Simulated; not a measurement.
LiBr (rock salt, Fm-3m) under volume change, PBE in a plane-wave PAW code, scaled uniformly.

| V (Å³/atom) | E − E(relaxed) (meV/atom) | P (GPa) | gap on the k-mesh (eV) |
|---|---|---|---|
| 19.037 | ? | ? | ? |
| 19.665 | 6.8 | 1.83 | 5.19 |
| 20.292 | 1.6 | 0.84 | 5.05 |
| 20.920 | 0.0 | 0.00 | 4.91 |
| 21.547 | 1.4 | -0.71 | 4.79 |
| 22.175 | ? | ? | ? |
| 22.802 | 11.6 | -1.83 | 4.57 |

**Question.** Fill in the missing entries.

**Answer.** 
- 19.037, E − E(relaxed) (meV/atom): 16.1
- 19.037, P (GPa): 2.99
- 19.037, gap on the k-mesh (eV): 5.35
- 22.175, E − E(relaxed) (meV/atom): 5.4
- 22.175, P (GPa): -1.32
- 22.175, gap on the k-mesh (eV): 4.68

**Question.** What does a third-order Birch–Murnaghan fit give for V₀, B₀ and B′?

**Answer.** V₀ = 20.92 Å³/atom, B₀ = 25.7 GPa, B′ = 4.4.

**Question.** How does the gap respond to pressure near equilibrium?

**Answer.** dE_g/d ln V ≈ -4.3 eV, so dE_g/dP = −(dE_g/d ln V)/B₀ ≈ 170 meV/GPa (for the gap sampled on this mesh).

Symmetry was held in the PBE relaxation; phonons on a q-mesh show no instability. Spin–orbit coupling is left out wherever it is not named.

Potentials: the later of the program's two PAW sets.
